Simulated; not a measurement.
Input file for the program:

Input:
```yaml
crystal:
  lattice:
    - [2.2476800088, 1.2976986581, 8.167023]
    - [-2.2476800088, 1.2976986581, 8.167023]
    - [0.0, -2.5953973163, 8.167023]
  atoms:
    - { symbol: K, position: [0.5, 0.5, 0.5] }
    - { symbol: Y, position: [0.0, 0.0, 0.0] }
    - { symbol: Te, position: [0.263339, 0.263339, 0.263339] }
    - { symbol: Te, position: [0.736661, 0.736661, 0.736661] }
kpoints:
  mp_grid: { grid: [7, 7, 7] }
hamiltonian:
  xc: r2scan
  pseudopotentials: { kind: paw }
scf:
  occupations: { method: gaussian, width: 0.01 }
relax:
  f_tol: 0.01
  max_steps: 60
  cell: { stress_tol: 0.004 }
output: { eigenvalues: true }
```

Output (shortened):

```
basis.fft_grid_basis auto: the FFT boxes are laid along the combinations [[1, 0, -1], [0, 1, -1], [0, 0, 1]] of the cell's own vectors, 4.495, 4.495 and 8.570 …
Pseudopotential: K, paw, valence charge 9
Pseudopotential: Y, paw, valence charge 11
Pseudopotential: Te, paw, valence charge 16
Functional definition: r2SCAN
Crystal: 4 atoms, lattice volume = 142.930 Å³
Basis set: ecut = 500 eV, 3665 PW (Γ), FFT grids on a1−a3, a2−a3, a3, exchange–correlation on 144×144×256 points (64 copies of the dense FFT grid, shifted against one another)
Bands: 32, of which v1, the nominal top of the filled ones, is band 26 counted from 1 (25 counted from 0)
Symmetry: 12 space group operations
Space group: R-3m (ITA 166), of the structure as read, at distance tolerance 5.2e-5 Å
k-points: 44 of 343
SCF iter   1: F=—  HF=-19398.537263 eV  |F-HF|=—  |Δ(HF+E_count)|=         —  Δρ=3.82e-3  dr2=4.84e-2  dr2_τ=7.80e-3  ethr=1.77e-3  ⟨swp⟩=7.0  Hψ=6130  notcnv=0
preconditioner: auto → Resta (q_TF=auto, 2.305 Å⁻¹)
SCF iter   2: F=—  HF=-19398.565365 eV  |F-HF|=—  |Δ(HF+E_count)|=   2.81e-2  Δρ=1.89e-3  dr2=5.45e-3  dr2_τ=4.75e-4  ethr=9.30e-5  ⟨swp⟩=3.0  Hψ=2679  notcnv=0  defer=72
SCF iter   3: F=—  HF=-19398.565684 eV  |F-HF|=—  |Δ(HF+E_count)|=   3.20e-4  Δρ=6.40e-4  dr2=3.86e-4  dr2_τ=2.57e-5  ethr=1.05e-5  ⟨swp⟩=3.0  Hψ=2328  notcnv=0  defer=72
SCF iter   4: F=—  HF=-19398.565866 eV  |F-HF|=—  |Δ(HF+E_count)|=   1.81e-4  Δρ=1.48e-4  dr2=2.28e-5  dr2_τ=2.36e-6  ethr=7.42e-7  ⟨swp⟩=3.0  Hψ=2520  notcnv=0  defer=72
SCF iter   5: F=—  HF=-19398.565828 eV  |F-HF|=—  |Δ(HF+E_count)|=   3.80e-5  Δρ=2.49e-5  dr2=8.91e-7  dr2_τ=8.46e-8  ethr=4.38e-8  ⟨swp⟩=3.0  Hψ=2478  notcnv=0  defer=72
SCF iter   6: F=-19398.565828 eV  HF=-19398.565828 eV  |F-HF|=1.18e-8  |Δ(HF+E_count)|=   5.21e-7  Δρ=5.31e-6  dr2=3.97e-8  dr2_τ=2.84e-9  ethr=1.92e-10  ⟨swp⟩=11.4  Hψ=6980  notcnv=0
SCF 1 converged in 6 iterations: F = -19398.565828 eV  dr2 = 3.97e-8
relax step   1: F+E_penalty+E_count = -19398.56582825 eV  Δ(F+E_penalty+E_count) = +0.000e0 eV  max|allowed force component| = 9.992e-3 eV/Å  Δτ_max = 0.0000 Å  P = -0.041 GPa  Ω = 142.930 Å³  (6 SCF iters, dr2 threshold 1.00e-7 eV, accepted)
Crystal: 4 atoms, lattice volume = 142.749 Å³
Basis set: ecut = 500 eV, 3653 PW (Γ), FFT grids on a1−a3, a2−a3, a3, exchange–correlation on 144×144×256 points (64 copies of the dense FFT grid, shifted against one another)
iter 1 solved again at ethr=5.71e-8 eV; its pass at ethr=3.10e-3 eV (dr2=2.97e-5 eV) is discarded
SCF iter   1: F=—  HF=-19398.565826 eV  |F-HF|=—  |Δ(HF+E_count)|=         —  Δρ=1.07e-4  dr2=2.95e-5  dr2_τ=1.42e-4  ethr=5.71e-8  ⟨swp⟩=3.0  Hψ=6963  notcnv=0
preconditioner: auto → Resta (q_TF=auto, 2.306 Å⁻¹)
SCF iter   2: F=—  HF=-19398.565914 eV  |F-HF|=—  |Δ(HF+E_count)|=   8.82e-5  Δρ=5.61e-5  dr2=4.09e-6  dr2_τ=2.75e-7  ethr=5.68e-8  ⟨swp⟩=2.0  Hψ=2751  notcnv=0
SCF iter   3: F=—  HF=-19398.565859 eV  |F-HF|=—  |Δ(HF+E_count)|=   5.51e-5  Δρ=1.55e-5  dr2=2.55e-7  dr2_τ=1.29e-8  ethr=7.87e-9  ⟨swp⟩=3.0  Hψ=2400  notcnv=0
SCF iter   4: F=—  HF=-19398.565859 eV  |F-HF|=—  |Δ(HF+E_count)|=   6.30e-8  Δρ=3.83e-6  dr2=2.99e-8  dr2_τ=1.68e-9  ethr=4.90e-10  ⟨swp⟩=2.9  Hψ=2581  notcnv=0
SCF iter   5: F=-19398.565859 eV  HF=-19398.565859 eV  |F-HF|=5.06e-10  |Δ(HF+E_count)|=   8.66e-9  Δρ=1.02e-6  dr2=2.06e-9  dr2_τ=1.10e-10  ethr=1.30e-11  ⟨swp⟩=5.4  Hψ=5033  notcnv=0
SCF 2 converged in 5 iterations: F = -19398.565859 eV  dr2 = 2.06e-9
relax step   2: F+E_penalty+E_count = -19398.56585888 eV  Δ(F+E_penalty+E_count) = -3.063e-5 eV  max|allowed force component| = 1.153e-2 eV/Å  Δτ_max = 0.0025 Å  P = +0.036 GPa  Ω = 142.749 Å³  energy of the carried Pulay correction = +2.051e-5 eV  (5 SCF …
Crystal: 4 atoms, lattice volume = 142.812 Å³
iter 1 solved again at ethr=1.03e-8 eV; its pass at ethr=3.10e-3 eV (dr2=5.36e-6 eV) is discarded
SCF iter   1: F=—  HF=-19398.565856 eV  |F-HF|=—  |Δ(HF+E_count)|=         —  Δρ=5.56e-5  dr2=5.39e-6  dr2_τ=4.13e-5  ethr=1.03e-8  ⟨swp⟩=3.0  Hψ=6948  notcnv=0
preconditioner: auto → Resta (q_TF=auto, 2.305 Å⁻¹)
SCF iter   2: F=—  HF=-19398.565877 eV  |F-HF|=—  |Δ(HF+E_count)|=   2.13e-5  Δρ=3.24e-5  dr2=1.30e-6  dr2_τ=3.15e-8  ethr=1.03e-8  ⟨swp⟩=2.0  Hψ=2552  notcnv=0
SCF iter   3: F=—  HF=-19398.565877 eV  |F-HF|=—  |Δ(HF+E_count)|=   6.73e-8  Δρ=6.13e-6  dr2=7.63e-8  dr2_τ=3.92e-9  ethr=2.50e-9  ⟨swp⟩=3.0  Hψ=2544  notcnv=0
SCF iter   4: F=—  HF=-19398.565877 eV  |F-HF|=—  |Δ(HF+E_count)|=   2.70e-8  Δρ=2.49e-6  dr2=1.82e-8  dr2_τ=7.81e-10  ethr=1.47e-10  ⟨swp⟩=2.0  Hψ=1672  notcnv=0
SCF iter   5: F=-19398.565877 eV  HF=-19398.565877 eV  |F-HF|=3.71e-10  |Δ(HF+E_count)|=   3.45e-9  Δρ=8.24e-7  dr2=1.29e-9  dr2_τ=8.53e-11  ethr=1.60e-11  ⟨swp⟩=4.9  Hψ=4568  notcnv=0
SCF 3 converged in 5 iterations: F = -19398.565877 eV  dr2 = 1.29e-9
relax step   3: F+E_penalty+E_count = -19398.56587723 eV  Δ(F+E_penalty+E_count) = -1.835e-5 eV  max|allowed force component| = 6.953e-4 eV/Å  Δτ_max = 0.0015 Å  P = +0.003 GPa  Ω = 142.812 Å³  energy of the carried Pulay correction = +1.339e-5 eV  (5 SCF …
Crystal: 4 atoms, lattice volume = 142.812 Å³
iter 1 solved again at ethr=2.18e-7 eV; its pass at ethr=3.10e-3 eV (dr2=1.13e-4 eV) is discarded
SCF iter   1: F=—  HF=-19398.565917 eV  |F-HF|=—  |Δ(HF+E_count)|=         —  Δρ=1.51e-6  dr2=1.97e-9  dr2_τ=1.22e-9  ethr=2.18e-7  ⟨swp⟩=4.0  Hψ=10062  notcnv=0
preconditioner: auto → Resta (q_TF=auto, 2.305 Å⁻¹)
SCF iter   2: F=—  HF=-19398.565867 eV  |F-HF|=—  |Δ(HF+E_count)|=   5.05e-5  Δρ=8.01e-7  dr2=5.73e-10  dr2_τ=1.46e-10  ethr=3.80e-12  ⟨swp⟩=3.9  Hψ=3941  notcnv=0
SCF iter   3: F=—  HF=-19398.565867 eV  |F-HF|=—  |Δ(HF+E_count)|=  4.73e-10  Δρ=3.25e-7  dr2=1.44e-10  dr2_τ=1.87e-11  ethr=1.10e-12  ⟨swp⟩=2.0  Hψ=1673  notcnv=0
SCF iter   4: F=—  HF=-19398.565867 eV  |F-HF|=—  |Δ(HF+E_count)|=  1.02e-10  Δρ=1.12e-7  dr2=2.03e-11  dr2_τ=1.66e-12  ethr=2.77e-13 (applied; sched 1.00e-12)  ⟨swp⟩=2.3  Hψ=1967  notcnv=0
SCF iter   5: F=—  HF=-19398.565867 eV  |F-HF|=—  |Δ(HF+E_count)|=  1.82e-11  Δρ=7.84e-8  dr2=5.50e-12  dr2_τ=8.76e-13  ethr=3.91e-14 (applied; sched 1.00e-12)  ⟨swp⟩=3.0  Hψ=2415  notcnv=0
SCF iter   6: F=—  HF=-19398.565867 eV  |F-HF|=—  |Δ(HF+E_count)|=  3.64e-12  Δρ=2.05e-8  dr2=3.94e-13  dr2_τ=5.32e-14  ethr=1.06e-14 (applied; sched 1.00e-12)  ⟨swp⟩=2.0  Hψ=1647  notcnv=0
SCF iter   7: F=-19398.565867 eV  HF=-19398.565867 eV  |F-HF|=3.64e-12  |Δ(HF+E_count)|=  3.64e-12  Δρ=7.52e-9  dr2=5.75e-14  dr2_τ=7.95e-15  ethr=1.00e-12  ⟨swp⟩=4.9  Hψ=4573  notcnv=0
SCF 4 converged in 7 iterations: F = -19398.565867 eV  dr2 = 5.75e-14
relax step   4: F+E_penalty+E_count = -19398.56586667 eV  Δ(F+E_penalty+E_count) = +1.056e-5 eV  max|allowed force component| = 7.153e-4 eV/Å  Δτ_max = 0.0000 Å  P = +0.003 GPa  Ω = 142.812 Å³  stress off target by 3.23e-3 GPa  SCF on the basis re-selected at …
basis re-selected at this cell: Δ(F+E_penalty+E_count) = +1.056e-5 eV, ΔP =  0.000 GPa vs the last step
the relaxation is at rest under the 12 symmetry operations that the run kept from its start: a minimum is not shown …
SCF converged after 7 iterations
Stability not checked: this state was not tested for a lower state beside it, because too few of the mixer's solves of this state at the end of the SCF gave a …
Free energy (F): -19398.565867 eV
Harris-Foulkes:  -19398.565867 eV  (|F-HF|=3.64e-12)
Internal energy: -19398.565867 eV  (E = F + TS)
E sigma→0 (E₀):  -19398.565867 eV
Fermi energy:    7.179984 eV
--- Per-component energies (eV) ---
  E_band       = -830.708551
  E_kinetic    = 919.257532
  E_local      = -4291.004450  (includes V_loc(G=0)·N_el)
  E_nonlocal   = -557.929926
  E_hartree    = 2277.812235
  E_xc         = -534.056914
  E_vxc        = -633.333983  (∫ρ·V_xc dr)
  E_paw        = -13003.607609  (= ΣΔE_a)
  E_vpaw       = -859.952537  (= ΣTr[D̂ρ^β])
  E_aug_tail   = -0.000073  (compensation charges beyond the density's cutoff)
  E_vtau       = 36.630408  (kinetic-family band-sum trace: ∫τ·v_τ [+ j·A + Jᵃ·Aᵃ] dr)
  E_ewald      = -4209.256234
  E_core_change = 0.219572  (= ΣΔE_core)
  E_smearing   =  0.000000  (= −TS)
  E_closure    =  0.000000  (closes the sum)
  Σ components = -19398.565867   (vs F -19398.565867, Δ=0.00e0)
  [band-id]    e_kinetic+e_local+e_nonlocal+2·e_hartree+e_vxc+e_vpaw+e_augmentation_tail+e_vtau = -830.708558   (vs E_band -830.708551, Δ=-6.48e-6)
--- Forces (eV/Å), atoms counted from 1 ---
  atom   1  K      0.00000000     0.00000000     0.00000000
  atom   2  Y      0.00000000     0.00000000     0.00000000
  atom   3  Te     0.00000000     0.00000000     0.00071529
  atom   4  Te     0.00000000     0.00000000    -0.00071529
  max |Σ_I F_I| component: 1.08e-19 eV/Å
--- Stress (GPa, compression-positive) ---
        0.002674       0.000000       0.000000
        0.000000       0.002674       0.000000
        0.000000       0.000000       0.003234
  P = ⅓ Tr σ = 0.0029 GPa (0.029 kbar)
--- Band table (eV; the first three rows and the last of 44) ---
  k-point 0: bands = ["-37.8957", "-29.8529", "-29.8529", "-29.8525", "-29.8525", "-29.8386", "-29.8386", "-29.8381", "-29.8380", "-29.8378", "-29.8378", "-24.7931", "-17.2049", "-17.1563", "-17.1563", "-7.5606", "-7.5090", "-7.5090", "-4.4625", "-3.6741", …
  k-point 1: bands = ["-37.8953", "-29.8529", "-29.8528", "-29.8525", "-29.8524", "-29.8386", "-29.8385", "-29.8381", "-29.8378", "-29.8377", "-29.8377", "-24.7921", "-17.2018", "-17.1681", "-17.1587", "-7.5513", "-7.5312", "-7.5131", "-4.3396", "-3.6815", …
  k-point 2: bands = ["-37.8945", "-29.8529", "-29.8528", "-29.8522", "-29.8521", "-29.8387", "-29.8382", "-29.8382", "-29.8377", "-29.8374", "-29.8374", "-24.7898", "-17.1973", "-17.1919", "-17.1641", "-7.5806", "-7.5288", "-7.5224", "-4.0516", "-3.6881", …
  k-point 43: bands = ["-37.8953", "-29.8529", "-29.8528", "-29.8525", "-29.8524", "-29.8386", "-29.8385", "-29.8381", "-29.8379", "-29.8377", "-29.8377", "-24.7921", "-17.2018", "-17.1681", "-17.1587", "-7.5552", "-7.5309", "-7.5131", "-4.2414", "-3.7938", …
--- Relaxed structure (3 steps of the walk, 3 accepted, 1 SCFs on fresh bases) ---
  F+E_penalty+E_count = -19398.56586667 eV   max|allowed force component| = 7.153e-4 eV/Å   (the final SCF, on the basis selected at the relaxed cell)
  cell:  # Å, volume = 142.8117 Å³
    - [2.2462706631365026, 1.296884972017945, 8.17050893170884]
    - [-2.2462706631365026, 1.296884972017945, 8.17050893170884]
    - [0.0, -2.5937699440859125, 8.170508931700901]
  atoms:
    - { symbol: K, position: [0.5, 0.5, 0.5] }
    - { symbol: Y, position: [0.0, 0.0, 0.0] }
    - { symbol: Te, position: [0.26338091756893, 0.26338091756893, 0.26338091756893] }
    - { symbol: Te, position: [0.73661908243107, 0.73661908243107, 0.7366190824310701] }
```

Cost: around 90 core-seconds (rough) on shared cores.

The first step of the workflow began from a Materials Project structure, measured or hypothetical; the Crystallography Open Database copy checked does not list it. Whether it is the stable phase at ambient conditions was not checked. The cell was relaxed with r²SCAN under the symmetry of its start; its stability against distortions is not shown here. No spin polarisation was allowed. Scalar-relativistic: spin–orbit coupling is off unless named, which matters more the heavier the elements.

Potentials: the later of the program's two PAW sets.

The program is a plane-wave DFT code.
